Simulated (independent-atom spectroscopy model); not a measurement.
**X-ray reflectivity of Ni / Ru / InSb / CdTe / SiC**

Calculated: specular X-ray reflectivity by Parratt recursion with Névot-Croce roughness and Henke factors; no beam divergence or background; θ is the grazing angle of incidence, not 2θ. Photon energy 17479.3 eV; layers from the top.

```tsv
layer	density (g/cm³)	thickness (nm)	roughness of its top (nm)
Ni	8.65	11.6	0.26
Ru	11.04	1.62	0.33
InSb	5.31	3.57	0.54
CdTe	5.71	32.3	0.22
SiC	3.21	substrate	0.56
```

```tsv
θ (°)	log₁₀ R
0.06	-0.01
0.07	-0.01
0.08	-0.02
0.09	-0.02
0.1	-0.02
0.11	-0.02
0.12	-0.03
0.13	-0.03
0.14	-0.04
0.15	-0.05
0.16	-0.06
0.17	-0.09
0.18	-0.13
0.19	-0.18
0.2	-0.31
0.21	-0.47
0.22	-0.69
0.23	-1.22
0.24	-1.69
0.25	-1.75
0.26	-1.70
0.27	-1.37
0.28	-1.28
0.29	-1.39
0.3	-1.46
0.31	-1.48
0.32	-1.64
0.33	-2.01
0.34	-2.34
0.35	-2.48
0.36	-2.91
0.37	-2.75
0.38	-2.29
0.39	-2.19
0.4	-2.21
0.41	-2.15
0.42	-2.07
0.43	-2.12
0.44	-2.31
0.45	-2.48
0.46	-2.54
0.47	-2.74
0.48	-3.23
0.49	-3.54
0.5	-3.26
0.51	-3.23
0.52	-3.14
0.53	-2.86
0.54	-2.72
0.55	-2.74
0.56	-2.81
0.57	-2.79
0.58	-2.77
0.59	-2.89
0.6	-3.12
0.61	-3.29
0.62	-3.37
0.63	-3.61
0.64	-4.05
0.65	-3.87
```

The reflectivity stays below one half from 0.2° on. Away from its ends the grid shows 6 minima deeper than 0.02 in log₁₀ R, and log₁₀ R is -3.9 at 0.65°.
